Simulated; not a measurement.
BaCuSb in space group P6_3/mmc (No. 194; Ba on 2a, Cu on 2c, Sb on 2d), a = 4.6233 Å, b = 4.6233 Å, c = 9.5913 Å, α = 90.00°, β = 90.00°, γ = 120.00°.

Relaxed with plane-wave PAW PBE. Indices refer to the conventional cell of P6_3/mmc, a = 4.6233 Å, b = 4.6233 Å, c = 9.5913 Å, α = 90.00°, β = 90.00°, γ = 120.00°.

Problem. Simulate the powder diffraction pattern (neutron, λ = 1.5401 Å; lines above 1 %) up to 2θ = 90°.

Solution. Simulated powder pattern, neutron, λ = 1.5401 Å (kinematic, ideal powder, no thermal factors, coherent scattering alone; the 30 strongest lines at most, above 1 %, up to 2θ = 90°):

```tsv
2θ (°)	d (Å)	I/Imax (%)	hkl
18.48	4.796	20	(0002)
22.18	4.004	1.5	(1 0 -1 0)
24.06	3.695	3.6	(1 0 -1 1)
29.02	3.073	100	(1 0 -1 2)
35.90	2.498	1.7	(1 0 -1 3)
37.46	2.398	25	(0004)
38.92	2.312	71	(1 1 -2 0)
43.41	2.082	24	(1 1 -2 2)
46.28	1.960	1.1	(2 0 -2 1)
49.27	1.847	38	(2 0 -2 2)
55.12	1.664	79	(1 1 -2 4)
57.60	1.599	2.5	(0006)
62.01	1.495	1.3	(2 1 -3 1)
62.49	1.485	26	(1 0 -1 6)
64.50	1.443	50	(2 1 -3 2)
68.52	1.368	1.2	(2 1 -3 3)
70.48	1.335	27	(3 0 -3 0)
71.70	1.315	11	(1 1 -2 6)
73.58	1.286	10	(3 0 -3 2)
76.11	1.249	20	(2 0 -2 6)
79.93	1.199	7.9	(0008)
82.65	1.166	46	(3 0 -3 4)
83.56	1.156	23	(2 2 -4 0)
86.52	1.124	8.7	(2 2 -4 2)
88.97	1.099	35	(2 1 -3 6)
```

The first step of the workflow began from a Materials Project structure, measured or hypothetical; the Crystallography Open Database copy checked does not list it. With Cu and Sb taken as one species the cell has the higher symmetry P6/mmm, so it may be an ordered model of a mixed-site phase. Its standing as an ambient phase is unchecked. The cell was relaxed with PBE under the symmetry of its start; its stability against distortions is not shown here. No spin polarisation was allowed. Scalar-relativistic: spin–orbit coupling is off unless named, which matters more the heavier the elements.

Potentials: the later of the program's two PAW sets.
